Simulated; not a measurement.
A generated cell, not matched to a known phase here, of OsPt$_{3}$: P4/mmm (No. 123), tP4; a = 2.7810 Å, b = 2.7810 Å, c = 7.8967 Å, α = 90.00°, β = 90.00°, γ = 90.00°; Pt 1a (0.000, 0.000, 0.000); Pt 2h (0.500, 0.500, 0.262); Os 1b (0.000, 0.000, 0.500). Level of theory: PBE (plane waves to 420 eV, PAW, scalar-relativistic). Element references, the lowest calculated here: Pt (Fm-3m), Os (P6₃/mmc).

### Question
What formation energy of this P4/mmm form of OsPt3 from the elements does PBE give?

### Answer
0.05 eV/atom.

### Question
How does this cell stand against the other phases calculated?

### Answer
It lies 0.05 eV/atom above their hull: OsPt3 → Os + 3 Pt (Pt Fm-3m, Os P6₃/mmc) releases that much. A lower structure of this composition may exist.

Hull of the energies calculated here, no anion corrections, zero temperature, no zero-point energy; an uncalculated phase could lie lower. Values are rounded to 0.01 eV/atom. Not shown to be the ambient phase of their composition (a lower form may be missing, and a cell relaxed within its start's symmetry can be a saddle point): OsPt3 (P4/mmm). Spin-orbit coupling is missing from these energies, which matters for elements this heavy. The compounds carry no spin polarisation.
